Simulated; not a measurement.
Input:

Input:
```yaml
crystal:
  lattice:
    - [3.7056137802, 0.0, 0.0]
    - [0.0, 3.7056137802, 0.0]
    - [0.0, 0.0, 3.7056137802]
  atoms:
    - { symbol: Rh, position: [0.0, 0.0, 0.0] }
    - { symbol: Mn, position: [0.0, 0.5, 0.5] }
    - { symbol: Mn, position: [0.5, 0.0, 0.5] }
    - { symbol: Mn, position: [0.5, 0.5, 0.0] }
    - { symbol: N, position: [0.5, 0.5, 0.5] }
kpoints:
  mp_grid: { grid: [11, 11, 11] }
  band_path:
    path:
      - [[0.0, 0.0, 0.0], [0.0, 0.5, 0.0], [0.5, 0.5, 0.0], [0.0, 0.0, 0.0], [0.5, 0.5, 0.5], [0.0, 0.5, 0.0]]  # Γ-X-M-Γ-R-X
      - [[0.5, 0.5, 0.5], [0.5, 0.5, 0.0]]  # R-M
    npoints: 18
basis: { xc_grid: 2 }
hamiltonian:
  xc: pbesol
  pseudopotentials: { kind: paw }
scf:
  n_extra_bands: 10
  convergence: { dr2_threshold: 0.0000000001 }
  occupations: { method: gaussian, width: 0.05 }
checkpoint: { write: metal.run }
output:
  forces: true
  stress: true
  eigenvalues: true
  cutoff_correction: 700 eV
  dos:
    e_range: [-15.0, 12.0]
    de: 0.05
    nscf_kmesh: { grid: [17, 17, 17] }
    projected: { site_lists: { cell: [Mn, N, Rh] } }
```

Output (shortened):

```
Pseudopotential: Rh, paw, valence charge 17
Pseudopotential: Mn, paw, valence charge 15
Pseudopotential: N, paw, valence charge 5
Functional definition: PBEsol
Crystal: 5 atoms, lattice volume = 50.884 Å³
Basis set: ecut = 420 eV, 1021 PW (Γ), exchange–correlation on 50×50×50 points (8 copies of the dense FFT grid, shifted against one another)
Bands: 44, of which v1, the nominal top of the filled ones, is band 34 counted from 1 (33 counted from 0)
Symmetry: 48 space group operations
Space group: Pm-3m (ITA 221), of the structure as read, at distance tolerance 3.7e-5 Å
k-points: 56 of 1331
SCF iter   1: F=—  HF=-18324.739940 eV  |F-HF|=—  |Δ(HF+E_count)|=         —  Δρ=1.35e-2  dr2=6.33e-2  ethr=1.77e-3  ⟨swp⟩=5.6  Hψ=8052  notcnv=0  defer=4
preconditioner: auto → Kerker (q_TF=auto, 2.856 Å⁻¹)
SCF iter   2: F=—  HF=-18324.723668 eV  |F-HF|=—  |Δ(HF+E_count)|=   1.63e-2  Δρ=4.91e-3  dr2=9.66e-3  ethr=9.45e-5  ⟨swp⟩=2.7  Hψ=4745  notcnv=0  defer=161
SCF iter   3: F=—  HF=-18324.721058 eV  |F-HF|=—  |Δ(HF+E_count)|=   2.61e-3  Δρ=1.04e-3  dr2=5.19e-4  ethr=1.44e-5  ⟨swp⟩=2.0  Hψ=3725  notcnv=0  defer=161
SCF iter   4: F=—  HF=-18324.720974 eV  |F-HF|=—  |Δ(HF+E_count)|=   8.37e-5  Δρ=2.81e-4  dr2=3.48e-5  ethr=7.75e-7  ⟨swp⟩=2.0  Hψ=3529  notcnv=0  defer=161
SCF iter   5: F=—  HF=-18324.720717 eV  |F-HF|=—  |Δ(HF+E_count)|=   2.57e-4  Δρ=5.50e-5  dr2=2.30e-6  ethr=5.19e-8  ⟨swp⟩=2.3  Hψ=3675  notcnv=0  defer=161
SCF iter   6: F=—  HF=-18324.720718 eV  |F-HF|=—  |Δ(HF+E_count)|=   1.11e-6  Δρ=2.72e-5  dr2=3.71e-7  ethr=3.43e-9  ⟨swp⟩=2.1  Hψ=3505  notcnv=0  defer=161
SCF iter   7: F=—  HF=-18324.720718 eV  |F-HF|=—  |Δ(HF+E_count)|=   4.75e-8  Δρ=1.17e-5  dr2=3.70e-8  ethr=5.54e-10  ⟨swp⟩=1.2  Hψ=2365  notcnv=0  defer=161
SCF iter   8: F=—  HF=-18324.720718 eV  |F-HF|=—  |Δ(HF+E_count)|=   1.29e-8  Δρ=2.70e-6  dr2=2.09e-9  ethr=5.52e-11  ⟨swp⟩=2.1  Hψ=4114  notcnv=0  defer=161
SCF iter   9: F=-18324.720718 eV  HF=-18324.720718 eV  |F-HF|=2.55e-11  |Δ(HF+E_count)|=  2.84e-10  Δρ=4.63e-7  dr2=8.32e-11  ethr=1.00e-12  ⟨swp⟩=8.2  Hψ=11398  notcnv=0
SCF 1 converged in 9 iterations: F = -18324.720718 eV  dr2 = 8.32e-11
NSCF: frozen V_eff on 110 k-points
NSCF: frozen V_eff on 165 k-points
SCF converged after 9 iterations
Free energy (F): -18324.720718 eV
Harris-Foulkes:  -18324.720718 eV  (|F-HF|=2.55e-11)
Internal energy: -18324.715187 eV  (E = F + TS)
E sigma→0 (E₀):  -18324.717952 eV
Entropy (-TS):   -0.005532 eV (-1.106 meV/atom)
Estimated correction to a cutoff of 700 eV: -0.010541 eV
Fermi energy:    20.534274 eV
--- Per-component energies (eV) ---
  E_band       = -546.568125
  E_kinetic    = 1636.706240
  E_local      = -6557.854857  (includes V_loc(G=0)·N_el)
  E_nonlocal   = 1118.103675
  E_hartree    = 2612.860180
  E_xc         = -626.820932
  E_vxc        = -800.104895  (∫ρ·V_xc dr)
  E_paw        = -7448.065616  (= ΣΔE_a)
  E_vpaw       = -1169.139267  (= ΣTr[D̂ρ^β])
  E_aug_tail   = 0.000883  (compensation charges beyond the density's cutoff)
  E_ewald      = -9060.458009
  E_core_change = 0.813249  (= ΣΔE_core)
  E_smearing   = -0.005532  (= −TS)
  E_closure    =  0.000000  (closes the sum)
  Σ components = -18324.720718   (vs F -18324.720718, Δ=0.00e0)
  [band-id]    e_kinetic+e_local+e_nonlocal+2·e_hartree+e_vxc+e_vpaw+e_augmentation_tail = -546.567861   (vs E_band -546.568125, Δ=2.64e-4)
--- Forces (eV/Å), atoms counted from 1 ---
  atom   1  Rh     0.00000000     0.00000000     0.00000000
  atom   2  Mn     0.00000000     0.00000000     0.00000000
  atom   3  Mn     0.00000000     0.00000000     0.00000000
  atom   4  Mn     0.00000000     0.00000000     0.00000000
  atom   5  N      0.00000000     0.00000000     0.00000000
  max |Σ_I F_I| component: 0.0 eV/Å
--- Stress (GPa, compression-positive) ---
       -0.000404       0.000000       0.000000
        0.000000      -0.000404       0.000000
        0.000000       0.000000      -0.000404
  P = ⅓ Tr σ = -0.0004 GPa (-0.004 kbar)
--- Band table (eV; the first three rows and the last of 56) ---
  k-point 0: bands = ["-58.7903", "-58.6970", "-58.6970", "-57.9948", "-28.0058", "-28.0058", "-28.0058", "-27.4806", "-27.4806", "-27.4806", "-27.4610", "-27.4610", "-27.4610", "-25.8920", "-25.8920", "-25.8920", "2.3553", "13.5372", "15.2344", "15.2344", …
  k-point 1: bands = ["-58.7884", "-58.6986", "-58.6970", "-57.9951", "-28.0034", "-28.0034", "-28.0021", "-27.4834", "-27.4811", "-27.4811", "-27.4620", "-27.4620", "-27.4614", "-25.8953", "-25.8932", "-25.8932", "2.4062", "13.5866", "15.0630", "15.1825", …
  k-point 2: bands = ["-58.7831", "-58.7032", "-58.6969", "-57.9957", "-27.9968", "-27.9968", "-27.9918", "-27.4912", "-27.4838", "-27.4838", "-27.4633", "-27.4633", "-27.4624", "-25.9040", "-25.8965", "-25.8965", "2.5472", "13.5883", "14.6752", "14.8702", …
  k-point 55: bands = ["-58.7272", "-58.7254", "-58.7254", "-57.9991", "-28.2905", "-27.7807", "-27.7807", "-27.6596", "-27.6596", "-27.6586", "-27.3596", "-27.3596", "-27.3588", "-25.8912", "-25.8890", "-25.8890", "4.5591", "11.6275", "11.6275", "11.6545", …
```

Cost: about 18 core-seconds (a rough figure) on shared cores.

The workflow started from an entry of the Crystallography Open Database (COD). Whether it is the stable phase at ambient conditions was not checked. The cell was relaxed with PBEsol under the symmetry of its start. At this level, without spin polarisation, the phase is dynamically unstable (imaginary phonons). No spin polarisation was allowed in this run, although real Mn₃RhN is magnetic, so this is not its ground state. The volume moved by -17 % from the start of the relaxation. The likely cause is the loss of the Mn moments: the relaxation began with parallel moments of 4 μB on each Mn and ended with only 0.09 μB. With an odd number of electrons in the cell and no spin polarisation, the count alone makes it a metal. Scalar-relativistic: spin–orbit coupling is off unless named, which matters more the heavier the elements.

Potentials: the later of the program's two PAW sets.

The program is a plane-wave DFT code.
